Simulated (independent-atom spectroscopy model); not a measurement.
X-ray reflectivity of SiC / Cr / TiO₂ / Al₂O₃

Calculated: specular X-ray reflectivity by Parratt recursion with Névot-Croce roughness and Henke factors; no beam divergence or background; θ is the grazing angle of incidence, not 2θ. Photon energy 8047.8 eV; layers from the top.

```
layer  density (g/cm³)  thickness (nm)  roughness of its top (nm)
  SiC             2.87            3.33                        0.2
   Cr             7.16             4.1                       0.91
 TiO₂             4.14            24.1                       0.59
Al₂O₃             3.95       substrate                       0.97
```

(θ (°), log₁₀ R): (0.080, -0.01), (0.110, -0.02), (0.140, -0.02), (0.170, -0.03), (0.200, -0.04), (0.230, -0.05), (0.260, -0.08), (0.290, -0.19), (0.320, -0.41), (0.350, -0.59), (0.380, -0.73), (0.410, -0.91), (0.440, -1.09), (0.470, -1.25), (0.500, -1.42), (0.530, -1.63), (0.560, -1.85), (0.590, -2.07), (0.620, -2.29), (0.650, -2.54), (0.680, -2.82), (0.710, -3.07), (0.740, -3.20), (0.770, -3.19), (0.800, -3.14), (0.830, -3.10), (0.860, -3.09), (0.890, -3.11), (0.920, -3.13), (0.950, -3.15), (0.980, -3.21), (1.010, -3.31), (1.040, -3.43), (1.070, -3.56), (1.100, -3.69), (1.130, -3.85), (1.160, -4.04), (1.190, -4.20), (1.220, -4.26), (1.250, -4.24), (1.280, -4.20), (1.310, -4.13), (1.340, -4.05), (1.370, -3.98), (1.400, -3.95), (1.430, -3.94), (1.460, -3.95), (1.490, -3.96), (1.520, -4.00), (1.550, -4.05), (1.580, -4.13), (1.610, -4.22), (1.640, -4.32), (1.670, -4.45), (1.700, -4.59), (1.730, -4.76), (1.760, -4.93), (1.790, -5.08), (1.820, -5.19), (1.850, -5.22)

The reflectivity stays below one half from 0.32° on. Away from its ends the grid shows 2 minima deeper than 0.02 in log₁₀ R, and log₁₀ R is -5.2 at 1.85°.
